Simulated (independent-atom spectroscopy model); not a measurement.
# X-ray reflectivity of IrO₂ / Si

Model calculation of the specular X-ray reflectivity by Parratt recursion with Névot-Croce roughness and Henke factors; no beam divergence or background; θ is the grazing angle of incidence, not 2θ. Photon energy 8047.8 eV; layers from the top.

| layer | density (g/cm³) | thickness (nm) | roughness of its top (nm) |
| --- | --- | --- | --- |
| IrO₂ | 11.59 | 2.85 | 0.87 |
| Si | 2.33 | substrate | 0.48 |

```
θ (°)  log₁₀ R
  0.1    -0.02
 0.15    -0.03
  0.2    -0.06
 0.25    -0.30
  0.3    -0.49
 0.35    -0.65
  0.4    -0.79
 0.45    -0.93
  0.5    -1.07
 0.55    -1.20
  0.6    -1.33
 0.65    -1.46
  0.7    -1.60
 0.75    -1.74
  0.8    -1.88
 0.85    -2.02
  0.9    -2.17
 0.95    -2.32
    1    -2.48
 1.05    -2.65
  1.1    -2.82
 1.15    -3.00
  1.2    -3.19
 1.25    -3.39
  1.3    -3.59
 1.35    -3.80
  1.4    -4.01
 1.45    -4.20
  1.5    -4.37
 1.55    -4.49
  1.6    -4.56
 1.65    -4.61
  1.7    -4.63
 1.75    -4.65
  1.8    -4.67
 1.85    -4.70
  1.9    -4.74
 1.95    -4.79
    2    -4.85
 2.05    -4.91
```

The reflectivity stays below one half from 0.3° on. Away from its ends the grid shows no minima deeper than 0.02 in log₁₀ R, and log₁₀ R is -4.9 at 2.05°.
